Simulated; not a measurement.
Relaxed-ion elastic tensor of PW (CsCl type, Pm-3m) in GPa (Voigt order), PBEsol in a plane-wave PAW code; density 13.40 g/cm³, 13.31 Å³ per atom.

```
516  159  159  0.0  0.0  0.0
159  516  159  0.0  0.0  0.0
159  159  516  0.0  0.0  0.0
0.0  0.0  0.0  148  0.0  0.0
0.0  0.0  0.0  0.0  148  0.0
0.0  0.0  0.0  0.0  0.0  148
```

Is the crystal mechanically stable?

Yes: the smallest eigenvalue of C is 148 GPa.

Work out the Voigt, Reuss and Hill averages.

K_V = 278, K_R = 278, K_H = 278; G_V = 160, G_R = 159, G_H = 160 GPa.

Give Young's modulus, Poisson's ratio, Pugh's ratio and the universal anisotropy index.

E = 9KG/(3K + G) = 402 GPa; ν = 0.26; K/G = 1.74 (near the Pugh limit of 1.75, no verdict); A_U = 5G_V/G_R + K_V/K_R − 6 = 0.04.

Estimate the sound speeds and the Debye temperature.

v_l = √((K + 4G/3)/ρ) = 6050 m/s, v_t = √(G/ρ) = 3450 m/s, mean 3830 m/s; Θ = (h/k)(3n/4πV)^(1/3) v_m = 482 K.

Give the Zener ratio and Young's modulus along [100], [110] and [111].

A = 2C44/(C11 − C12) = 0.83; 1/E = S11 − 2(S11 − S12 − S44/2)Γ with Γ = 0, 1/4, 1/3 gives 440, 392, 378 GPa.

The cell is a constructed one: a structure type filled with these elements; neither database checked (COD, Materials Project) lists it. COD files the formula under space group No. 62. Its standing as an ambient phase is unchecked. The cell was relaxed with PBEsol under the symmetry of its start; its stability against distortions is not shown here. No spin polarisation was allowed. As this level gives no gap, shear constants depend on the k-mesh and smearing (Fermi–Dirac, 0.1 eV here). Spin–orbit coupling is left out wherever it is not named.

Potentials: the earlier of the program's two PAW sets. The files were generated under PBE; for other functionals the program regenerates the frozen cores, and for LDA and PBEsol the local potential too.
